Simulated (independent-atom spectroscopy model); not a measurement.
**GdSi₂Re₄: electron backscattering and penetration**

Material: GdSi₂Re₄, density 14.109 g/cm³ (from a DFT-relaxed cell). Monte Carlo simulation with 6000 electron tracks, free-atom Dirac elastic cross sections and the Joy-Luo stopping power; no straggling, secondaries or channelling.

Beam tilt 0° from the normal.

```tsv
beam (keV)	backscatter coefficient	mean exit energy / beam energy	depth holding 99 % of tracks (nm)	median deposition depth (nm)	radius holding 90 % of exits (nm)
3	0.41	0.73	46	13	20
5	0.43	0.75	88	25	43
7	0.43	0.75	140	41	70
```

Run: 0.45 s of CPU time on 1 thread of Intel(R) Xeon(R) Processor @ 2.60GHz (shared host), peak memory 0.87 GiB.
